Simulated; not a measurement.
ZnSe (zinc blende), relaxed and computed with several functionals (plane waves, PAW).

| functional | a (Å) | gap (eV) | B₀ by P(V) fit (GPa) |
|---|---|---|---|
| LDA | 5.567 | 1.25 | 71.7 |
| PBE | 5.733 | 1.15 | 56.7 |
| r²SCAN | 5.666 | 1.86 | 65.2 |
| HSE06 | (withheld) | (withheld) | (withheld) |

Q: What belongs in the gaps?

A: 
- HSE06, a (Å): 5.701
- HSE06, gap (eV): 2.33
- HSE06, B₀ by P(V) fit (GPa): 62.2

All cells were relaxed under the symmetry of their starts (and spin orders); stability against distortions was not tested throughout. Scalar-relativistic: spin–orbit coupling is off unless named, which matters more the heavier the elements.

Potentials: the earlier of the program's two PAW sets. The files were generated under PBE; for other functionals the program regenerates the frozen cores, and for LDA and PBEsol the local potential too.

The program is a plane-wave DFT code.
